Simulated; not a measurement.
NaNbO$_{3}$ (cubic perovskite)

```
NaNbO3
1.0
    3.91455     0.00000     0.00000
    0.00000     3.91455     0.00000
    0.00000     0.00000     3.91455
Na Nb O
1 1 3
Direct
  0.00000   0.00000   0.00000
  0.50000   0.50000   0.50000
  0.50000   0.50000   0.00000
  0.00000   0.50000   0.50000
  0.50000   0.00000   0.50000
```

Method: LDA (plane waves to 420 eV, PAW, scalar-relativistic). DFPT wavenumbers on a 6×6×6 k mesh, in cm⁻¹; i marks imaginary ones, q is in fractions of the reciprocal vectors of the cell shown, and the three acoustic modes at Γ are left out. The non-analytic (LO-TO) term is not included, so polar modes at Γ have their transverse values. NaNbO3 is run without spin polarisation. NaNbO3 was relaxed with its symmetry unable to fall. This is a high-temperature form of NaNbO3.

Question: Does any mode at Γ, X = (0.5, 0.0, 0.0), M = (0.5, 0.5, 0.0), R = (0.5, 0.5, 0.5) come out imaginary?

Answer: Unstable at this level: the lowest mode is 172i cm⁻¹ at Γ.

Question: Predict the phonon wavenumbers at Γ, X = (0.5, 0.0, 0.0), M = (0.5, 0.5, 0.0), R = (0.5, 0.5, 0.5).

Answer: 
| q | wavenumbers (cm⁻¹) |
|---|---|
| Γ | 172i (×3), 111 (×3), 135 (×3), 560 (×3) |
| X = (0.5, 0.0, 0.0) | 97i (×2), 67 (×2), 78 (×2), 142, 177, 233, 284 (×2), 443, 539 (×2), 890 |
| M = (0.5, 0.5, 0.0) | 141i, 37i, 67 (×2), 86, 215 (×2), 278 (×2), 408, 411 (×2), 516, 587, 929 |
| R = (0.5, 0.5, 0.5) | 143i (×3), 96 (×3), 371 (×3), 402 (×3), 539 (×2), 961 |
